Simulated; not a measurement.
Each is relaxed and computed with LDA (plane waves, PAW). Which alone has a direct gap?
(A) SrHfO3, P4mm (Sr on 1b, Hf on 1a, O on 2c, O on 1a)
(B) CeO2, rutile
(C) HfO2, fluorite
(D) BaHfO3, cubic perovskite

C, HfO2, fluorite. HfO2: gap 3.66 eV (direct); CeO2: gap 2.21 eV (indirect); SrHfO3: gap 3.72 eV (indirect); BaHfO3: gap 3.57 eV (indirect). In CeO2 the Ce 4f shell is formally empty. Not the usual ambient phase: HfO2, fluorite; CeO2, rutile. Standing as an ambient phase not checked: SrHfO3, P4mm (Sr on 1b, Hf on 1a, O on 2c, O on 1a). Unstable at this level: HfO2, fluorite; SrHfO3, P4mm (Sr on 1b, Hf on 1a, O on 2c, O on 1a). All cells were relaxed under the symmetry of their starts (and spin orders); stability against distortions was not tested throughout. Rows with no word on spin ran without spin polarisation. No Hubbard U is applied. Scalar-relativistic: spin–orbit coupling is off unless named, which matters more the heavier the elements.

Potentials: the later of the program's two PAW sets.
